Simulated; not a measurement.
**Two runs on RbAu**

The cell comes from COD entry 1517938, which wasn't checked; take it as a given geometry. The listed cell was then made from it by scaling, straining or moving an atom.

First run: DFT, r2SCAN, PAW with the program's default frozen-core files, scalar-relativistic.

Command: `dft run input.yaml --threads 1 --pin off --max-ram 2048MiB --backend cpu --events-out ev --progress --plain --runs-dir out` The run took 110 s on 1 thread of Arm Neoverse V1 (shared host), peak memory 0.57 GiB.

```yaml
crystal:
  lattice:
    - [4.098, 0.0, 0.0]
    - [0.0, 4.098, 0.0]
    - [0.0, 0.0, 4.098]
  atoms:
    - { symbol: Rb, position: [0.5014243, 0.49137154, 0.5098253] }
    - { symbol: Au, position: [-0.00684474, 0.00671584, 0.01176664] }
kpoints:
  mp_grid: { grid: [6, 6, 6] }
scf:
  occupations: { method: fermi_dirac, width: 0.05 }
hamiltonian:
  xc: r2scan
  pseudopotentials: { kind: paw }
output:
  forces: true
  stress: true
  efg: { contact_densities: true }
relax:
  f_tol: 0.01
  max_steps: 80
  cell: {}
```

Result: converged; relaxed volume 34.444 Å³/atom; 26 SCF iterations in all.

No spin–orbit coupling, which matters for the heavy atoms here.

The input is then changed:

```diff
@@ -11,4 +11,5 @@
 scf:
   occupations: { method: fermi_dirac, width: 0.05 }
+  mixing: { algorithm: broyden, beta: 0.9 }
 hamiltonian:
   xc: r2scan
@@ -18,7 +19,13 @@
   stress: true
   efg: { contact_densities: true }
+  write_density: true
+  write_potential: true
+  elf: true
+  volumetric_format: npy
 relax:
   f_tol: 0.01
   max_steps: 80
   cell: {}
+basis:
+  ecutwfc: "29.4 Ry"
```

**Question.** Predict the outcome of the changed run.

**Answer.** It converged; energy at zero smearing +3.8 meV/atom from the first run; relaxed volume 34.450 Å³/atom; 23 SCF iterations in all.

The results part of its log:

```
basis re-selected at this cell: Δ(F+E_penalty+E_count) = -3.034e-5 eV, ΔP = -0.000 GPa vs the last step (what re-selecting the basis moved, of the pressure what is left beyond the Pulay correction that the steps carried, after the strain that the cell walked since its last selection, with what the two solves' SCF thresholds leave and, on support functions, any second-order correction that the steps lacked; it is no measure of the basis error at this ecutwfc). This SCF's stress stands 1.15e-3 GPa from its target on what of the cell is left free (relax.cell.stress_tol is 5.00e-2 GPa) and its largest allowed force component is 2.89e-4 eV/Å (relax.f_tol is 1.00e-2 eV/Å): within both
SCF converged after 5 iterations
Stability not checked: this state was not tested for a lower state beside it, because the mixer in use, unlike msr1, does not test its closes by its own steps (another_mixer; see scf.mixing.algorithm and scf.lower_state_search)
Free energy (F): -16442.098861 eV
Harris-Foulkes:  -16442.098861 eV  (|F-HF|=1.09e-11)
Internal energy: -16442.098813 eV  (E = F + TS)
E sigma→0 (E₀):  -16442.098837 eV
Entropy (-TS):   -0.000048 eV (-0.024 meV/atom)
Fermi energy:    7.336743 eV
--- Per-component energies (eV) ---
  E_band       = -513.145805
  E_kinetic    = 802.280941
  E_local      = -3475.831069  (includes V_loc(G=0)·N_el)
  E_nonlocal   = 246.776812
  E_hartree    = 1379.005913
  E_xc         = -343.148209
  E_vxc        = -459.599622  (∫ρ·V_xc dr)
  E_paw        = -12366.722147  (= ΣΔE_a)
  E_vpaw       = -415.154732  (= ΣTr[D̂ρ^β])
  E_aug_tail   = 0.001445  (compensation charges beyond the density's cutoff)
  E_vtau       = 30.368586  (kinetic-family band-sum trace: ∫τ·v_τ [+ j·A + Jᵃ·Aᵃ] dr)
  E_ewald      = -2684.139248
  E_core_change = -0.323251  (= ΣΔE_core)
  E_smearing   = -0.000048  (= −TS)
  E_closure    = 0.000000  (closes the sum)
  Σ components = -16442.098861   (vs F -16442.098861, Δ=0.00e0)
--- Forces (eV/Å), atoms counted from 1 ---
  atom   1  Rb    -0.00029130     0.00012610     0.00008803
  atom   2  Au     0.00028748    -0.00012685    -0.00008670
  max |Σ_I F_I| component: 3.81e-6 eV/Å
--- Stress (GPa, compression-positive) ---
        0.000448       0.000787       0.000106
        0.000787      -0.000733      -0.000191
        0.000106      -0.000191       0.000942
  P = ⅓ Tr σ = 0.0002 GPa (0.002 kbar)
--- PAW observables at the nuclei: V_zz in 10²¹ V/m², potentials from the cell's mean, atoms counted from 1 ---
  atom   1  Rb V_zz =    -0.002218   η = 0.3139   by run symmetry: allowed
            electrostatic potential = -5306.687795 V   contact ρ = 361689.586938 e/Å³
  atom   2  Au V_zz =    +0.006772   η = 0.4936   by run symmetry: allowed
            electrostatic potential = -16449.020891 V   contact ρ = 13073370.580171 e/Å³
--- Band table (eV; the first three rows and the last of 112) ---
  k-point 0: bands = ["-98.9877", "-49.8594", "-49.8594", "-49.8594", "-20.9846", "-4.4026", "-4.4026", "-4.4026", "3.1729", "3.9413", "3.9413", "4.4418", "4.4418", "4.4419", "12.1413", "12.1414", "13.8040", "13.8052"]
  k-point 1: bands = ["-98.9877", "-49.8597", "-49.8594", "-49.8594", "-20.9791", "-4.5142", "-4.3963", "-4.3962", "3.5004", "3.9652", "4.0598", "4.4246", "4.4247", "4.4504", "11.1027", "12.1315", "13.3333", "13.3344"]
  k-point 2: bands = ["-98.9877", "-49.8601", "-49.8594", "-49.8594", "-20.9679", "-4.7245", "-4.3833", "-4.3833", "4.0139", "4.0357", "4.3916", "4.3917", "4.4678", "4.6543", "8.9554", "12.1099", "12.6514", "12.6525"]
  k-point 111: bands = ["-98.9876", "-49.8602", "-49.8602", "-49.8602", "-20.9221", "-4.6807", "-4.6806", "-4.6805", "4.2679", "4.2680", "4.2680", "4.7087", "4.7089", "7.0966", "9.0153", "9.0156", "9.0157", "15.8235"]
--- Relaxed structure (3 steps of the walk, 3 accepted, 1 SCFs on fresh bases) ---
  F+E_penalty+E_count = -16442.09886114 eV   max|allowed force component| = 2.894e-4 eV/Å   (the final SCF, on the basis selected at the relaxed cell)
  cell:  # Å, volume = 68.8996 Å³
    - [4.099518594378745, -0.0001361582148348739, -1.5977191342569515e-5]
    - [-0.0001361582148348739, 4.099808105933548, 3.179929419420483e-5]
    - [-1.5977191342569515e-5, 3.179929419420483e-5, 4.099400012275603]
  atoms:
    - { symbol: Rb, position: [0.49732184996283396, 0.4990297595334956, 0.5107862066496459] }
    - { symbol: Au, position: [-0.002742289962833872, -0.0009423795334956082, 0.01080573335035396] }
```
